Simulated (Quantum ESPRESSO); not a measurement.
**KH3F4 (R-3c) under strain**

```yaml
crystal:
  lattice:
    - [3.70161, 2.13713, 3.81593]
    - [-3.70161, 2.13713, 3.81593]
    - [0.00000, -4.27425, 3.81593]
  atoms:
    - { symbol: K, position: [0.00000, 0.00000, 0.00000] }
    - { symbol: K, position: [0.50000, 0.50000, 0.50000] }
    - { symbol: H, position: [0.43966, 0.25000, 0.06034] }
    - { symbol: H, position: [0.56034, 0.75000, 0.93966] }
    - { symbol: H, position: [0.06034, 0.43966, 0.25000] }
    - { symbol: H, position: [0.93966, 0.56034, 0.75000] }
    - { symbol: H, position: [0.25000, 0.06034, 0.43966] }
    - { symbol: H, position: [0.75000, 0.93966, 0.56034] }
    - { symbol: F, position: [0.75000, 0.07421, 0.42579] }
    - { symbol: F, position: [0.25000, 0.92579, 0.57421] }
    - { symbol: F, position: [0.42579, 0.75000, 0.07421] }
    - { symbol: F, position: [0.57421, 0.25000, 0.92579] }
    - { symbol: F, position: [0.07421, 0.42579, 0.75000] }
    - { symbol: F, position: [0.92579, 0.57421, 0.25000] }
    - { symbol: F, position: [0.25000, 0.25000, 0.25000] }
    - { symbol: F, position: [0.75000, 0.75000, 0.75000] }
```
The cell was made here from a computed Materials Project entry: atoms relaxed in the unchanged cell (PBE without dispersion, pw.x of a modified build of Quantum ESPRESSO, symmetry kept). The parent is KH3F4 in R-3c; whether this form has been observed was not checked. Stability against distortions was not tested.

The last row's change in full: strained by +2 % along the unique axis and by -1 % across it, atoms relaxed (PBE, pw.x of Quantum ESPRESSO); the other rows go along the same path.

Method: field gradients by the PAW reconstruction of the field gradient on a scalar-relativistic PBE ground state (Quantum ESPRESSO, JTH datasets), 30 Ha, k-mesh 4×4×4 through Γ. Values are those of the named site's first atom. Cores are frozen. Against all-electron runs on small test molecules, this scheme's |Vzz| missed by +10 % on K, −3 to +1 % on H, −6 to +4 % (−29 % in KF) on F. Static lattice: thermal averaging is not included.

Unchanged cell: Vzz K (a.u.) = 0.134, Vzz H (a.u.) = 0.239, Vzz F1 (a.u.) = 1.902, Vzz F2 (a.u.) = -0.726.

Task: How do these values move along the path (axial strain (%): -2, +2)?

Result: 
```tsv
axial strain (%)	Vzz K (a.u.)	Vzz H (a.u.)	Vzz F1 (a.u.)	Vzz F2 (a.u.)
-2	0.096	0.243	1.927	-0.706
0	0.134	0.239	1.902	-0.726
+2	0.165	0.236	1.883	-0.746
```
